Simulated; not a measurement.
InPt3 (Cu3Au type), relaxed with PBEsol (plane waves, PAW): a = 3.993 Å, b = 3.993 Å, c = 3.993 Å, α = 90.00°, β = 90.00°, γ = 90.00°.

- ΔH_f (eV/atom) = -0.38

**Question.** The same phase is relaxed and computed with r²SCAN in the same code. What are the cell and these values now?

**Answer.** a = b = c = 4.0142 Å, α = β = γ = 90.00°.

- ΔH_f (eV/atom): -0.44

Standing as an ambient phase not checked: InPt3, Cu3Au type. All cells were relaxed under the symmetry of their starts (and spin orders); stability against distortions was not tested throughout. Rows with no word on spin ran without spin polarisation. Scalar-relativistic: spin–orbit coupling is off unless named, which matters more the heavier the elements.

Potentials: the later of the program's two PAW sets.

The program is a plane-wave DFT code.

Formation energies count from the lowest solids of the elements computed at the same level, not from gases.
